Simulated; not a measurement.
## ⁹⁹Ru nuclear quadrupole resonance in Sr2RuN3

Cell: a computed structure from the Materials Project (it need not be an observed phase).

Space group C2/c (No. 15); a = 5.5584, b = 11.2630, c = 12.5463 Å, β = 94.26°.

```csv
site,Wyckoff,site symmetry,x,y,z
Sr1,8f,1,0.2211,0.7980,0.8568
Sr5,8f,1,0.7630,0.1072,0.5742
Ru,8f,1,0.2732,0.9965,0.6687
N13,4e,2,0.5000,0.1073,0.7500
N15,8f,1,0.3020,0.8360,0.6315
N19,8f,1,0.2494,0.9056,0.0442
N23,4e,2,0.5000,0.4986,0.7500
```

One atom of each set is listed; the run and its k-mesh use a cell of 24 atoms with edges of 6.28, 6.28, 12.55 Å.

Level of theory: DFT, PBE, plane waves and PAW, scalar-relativistic, collinear spin, 420 eV cutoff, Γ-centred 7×7×3 k-points, Fermi–Dirac smearing 0.05 eV. Start moments as typed (μB): 2 on each Ru, none on the rest.

⁹⁹Ru: I = 5/2, Q = 79.00 mb (year-2017 value). Static lattice, zero field.

Task: Predict the zero-field ⁹⁹Ru lines of each site.

Result: For I = 5/2 and η = 0 the lines are 3|C_Q|/20 and twice that; η pulls their ratio below 2. At large η the states mix, and weaker lines appear at sums of the main ones; lines under 5 % of the strongest are left out.

```csv
site,atoms,V_zz (10²¹ V/m²),C_Q (MHz),η,line frequencies (MHz)
Ru,4,7.23,13.8,0.79,"3.16, 3.78, 6.94"
```

Task: And for 101Ru (I = 5/2, Q = 457.0 mb) on Ru?

Result: C_Q scales with Q to 79.9 MHz, with lines at 18.3, 21.9, 40.2 MHz.

The largest force is 0.4 eV/Å, so the atoms aren't at the calculated equilibrium and relaxing them would move these values. With no gap above 0.1 eV, as in a metal, the gradients can converge slowly in k. Without spin–orbit coupling (the program notes it for Ru) the gradients can shift by some per cent, and by up to a factor of two, as the program warns. With these PAW files V_zz is typically within 2 to 3 % of all-electron values, but misses above 10 % occur on Ru. Semilocal functionals make gaps too small and can close them, so the real compound need not be a metal. The start moments die out, and the run ends without spin.

The run behind this (24 atoms in its input) took 8.8 min (wall time) on 2 threads of Arm Neoverse V1, with a peak memory of 2.9 GiB. The command was `dft run input.yaml --threads 2 --pin off --max-ram 5120MiB --backend cpu --events-out ev --progress --plain --runs-dir out`. The host was shared, so the time is rough. The program was a development build.
